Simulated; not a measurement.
## LaB2Os2: settings compared

The input file (plane waves):

```yaml
crystal:
  lattice:
    - [0.0, 4.735577, 3.03907]
    - [0.0, -4.735577, 3.03907]
    - [5.374796, 0.0, -3.03907]
  atoms:
    - { symbol: Os, position: [0.74566, 0.49566, 0.99132] }
    - { symbol: Os, position: [0.00434, 0.75434, 0.50868] }
    - { symbol: Os, position: [0.25434, 0.50434, 0.00868] }
    - { symbol: Os, position: [0.99566, 0.24566, 0.49132] }
    - { symbol: B, position: [0.697, 0.803, 0.25] }
    - { symbol: B, position: [0.053, 0.447, 0.25] }
    - { symbol: B, position: [0.303, 0.197, 0.75] }
    - { symbol: B, position: [0.947, 0.553, 0.75] }
    - { symbol: La, position: [0.375, 0.125, 0.25] }
    - { symbol: La, position: [0.625, 0.875, 0.75] }
  symmetry: { tolerance: 0.0003 }
kpoints:
  mp_grid: { grid: [4, 4, 4], shift: [0, 0, 0] }
magnetization:
  spin_polarized: false
scf:
  occupations: { method: cold, width: 0.1504 }
hamiltonian:
  pseudopotentials: { kind: paw }
  xc: r2scan
basis:
  ecutwfc: 500
output:
  forces: true
  stress: true
  eigenvalues: true
  write_density: true
  write_potential: true
  elf: true
  volumetric_format: npy
```

Run with:

```bash
dft run input.yaml --threads 1 --pin off --max-ram 2560MiB --backend cpu --events-out ev --progress --plain --runs-dir out
```

Origin of the cell: a known structure type with other elements, at an estimated volume, so it need not be a known compound.

Output of this run (shortened):

```
SCF iter   1: F=—  HF=-58750.880285 eV  Δρ=2.01e-2  dr2=1.30e0  dr2_τ=5.38e-1
SCF iter   2: F=—  HF=-58750.893217 eV  S|Δr|=    0.00e0  Δρ=6.69e-3  dr2=1.22e-1  dr2_τ=5.23e-2  defer=82
SCF iter   3: F=—  HF=-58750.892722 eV  S|Δr|=    0.00e0  Δρ=3.38e-3  dr2=3.48e-2  dr2_τ=1.32e-3  defer=82
SCF iter   4: F=—  HF=-58750.889355 eV  S|Δr|=    0.00e0  Δρ=8.95e-4  dr2=1.29e-3  dr2_τ=1.14e-4  defer=82
SCF iter   5: F=—  HF=-58750.889410 eV  S|Δr|=    0.00e0  Δρ=2.52e-4  dr2=2.06e-4  dr2_τ=1.05e-5  defer=82
SCF iter   6: F=—  HF=-58750.889416 eV  S|Δr|=    0.00e0  Δρ=7.73e-5  dr2=2.13e-5  dr2_τ=9.82e-7  defer=82
SCF iter   7: F=—  HF=-58750.889437 eV  S|Δr|=    0.00e0  Δρ=1.52e-5  dr2=3.82e-7  dr2_τ=2.98e-8  defer=82
SCF iter   8: F=-58750.889437 eV  HF=-58750.889437 eV  S|Δr|=    0.00e0  Δρ=3.70e-6  dr2=2.34e-8  dr2_τ=1.06e-9
SCF 1 converged in 8 iterations: F = -58750.889437 eV  dr2 = 2.34e-8
SCF converged after 8 iterations
Stability not checked: this state was not tested for a lower state beside it, because cold or Methfessel-Paxton smearing, or corrected tetrahedra, fill the levels in a way that the test cannot read (fill_not_monotonic; […]
Free energy (F): -58750.889437 eV
Harris-Foulkes:  -58750.889437 eV  (|F-HF|=1.18e-8)
Internal energy: -58750.891899 eV  (E = F + TS)
E sigma→0 (E₀):  -58750.890257 eV
Entropy (-TS):   0.002462 eV (0.246 meV/atom)
Fermi energy:    15.846391 eV
--- Per-component energies (eV) ---
  E_band       = -767.667349
  E_kinetic    = 2829.508617
  E_local      = -6513.822119  (includes V_loc(G=0)·N_el)
  E_nonlocal   = 233.902755
  E_hartree    = 2667.507517
  E_xc         = -1401.470485
  E_vxc        = -1742.257740  (∫ρ·V_xc dr)
  E_paw        = -47354.636179  (= ΣΔE_a)
  E_vpaw       = -1008.098374  (= ΣTr[D̂ρ^β])
  E_aug_tail   = -0.000587  (compensation charges beyond the density's cutoff)
  E_vtau       = 98.087488  (kinetic-family band-sum trace: ∫τ·v_τ [+ j·A + Jᵃ·Aᵃ] dr)
  E_ewald      = -9210.404623
  E_core_change = -1.476795  (= ΣΔE_core)
  E_smearing   = 0.002462  (= −TS)
  Σ components = -58750.889437   (vs F -58750.889437, Δ=0.00e0)
--- Forces (eV/Å), atoms counted from 1 ---
[… 5 lines left out …]
  atom   6  B     -0.000000    -0.239280     0.000000
  atom   7  B     -0.000000    -0.239280     0.000000
  atom   8  B      0.000000     0.239280    -0.000000
  atom   9  La     0.000000    -0.000000     0.000000
  atom  10  La     0.000000     0.000000    -0.000000
  max |Σ_I F_I| component: 8.67e-19 eV/Å
--- Stress (GPa, compression-positive) ---
       -2.006648      -0.000000       0.000000
       -0.000000      -4.572485      -0.000000
        0.000000      -0.000000       3.579347
  P = ⅓ Tr σ = -0.9999 GPa (-9.999 kbar)
```

The same input was run again with these changes:

1. `scf.occupations.method` cold → gaussian; `scf.occupations.width` 0.1504 → 0.1
2. `scf.occupations.method` cold → fermi_dirac; `scf.occupations.width` 0.1504 → 0.001; `hamiltonian.pseudopotentials` { kind: paw } → { kind: nc, accuracy: standard }
3. `total_charge` default → 1
4. `hamiltonian.hubbard` default → { sites: [{ species: Os, l: d, u_eff: -5.0 }] }; `scf.max_iter` default → 60

```
 run        end  SCF iterations  P (GPa)  max force component (eV/Å)  moment (μB)  ΔE(σ→0) (meV/atom)
base  converged               8    -1.00                       0.340            –                   0
   1  converged               8    -0.98                       0.360            –                0.07
   2  converged               9    -0.12                       0.254            –                   –
   3  converged               9        –                       0.203            –                   –
   4  converged              10    -0.57                       0.205            –                   –
```

Energies are compared only where functional, datasets, charge and starting cell are the same.

Not properties of the system: run 4 (a negative U).

Caveats of the base run: no moments, though an odd count or open d shells may carry them; no spin-orbit coupling, though heavy elements are present; the k mesh is coarse if the cell is a metal; wide smearing.

Run 2: the cutoff lies below the datasets' advice; the norm-conserving files were made for PBE, not for this functional.
Run 3: charged cell with a uniform background, whose pressure depends on convention.

The base run took 54 s on 1 thread of AMD EPYC 7R43 64-Core Processor (Zen 3), on a shared host, peak memory 0.98 GiB, from the program's own first density.
